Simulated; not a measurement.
ZrP₄Si₂:
```yaml
crystal:
  lattice:
    - [3.60317, 0.00000, 0.00000]
    - [-1.80158, 3.12044, 0.00000]
    - [0.00000, 0.00000, 45.00000]
  atoms:
    - { symbol: P, position: [0.33333, 0.66667, 0.39540] }
    - { symbol: Si, position: [0.66667, 0.33333, 0.41633] }
    - { symbol: P, position: [0.66667, 0.33333, 0.46534] }
    - { symbol: Zr, position: [0.00000, 0.00000, 0.50000] }
    - { symbol: P, position: [0.33333, 0.66667, 0.53466] }
    - { symbol: Si, position: [0.33333, 0.66667, 0.58367] }
    - { symbol: P, position: [0.66667, 0.33333, 0.60460] }
```
Free-standing layer in the xy plane with vacuum along z and no interaction between images.

Relaxed with r²SCAN+D4.

All from r²SCAN+D4 in a plane-wave PAW code, unless another level is named. Give the electronic character.

metallic.

And the gap with spin–orbit coupling?

none.

And the work function?

5.23 eV.

Space group P-3m1 (MA2Z4 (octahedral core, outer Z over the far inner Z)-type). The layer was typed in or built on a layer type; whether it exists free-standing was not checked. The cell was relaxed with r²SCAN+D4 under the symmetry of its start; whether a distortion lowers the energy is not shown. No spin polarisation was allowed. Spin–orbit coupling is left out wherever it is not named.

Potentials: the later of the program's two PAW sets.
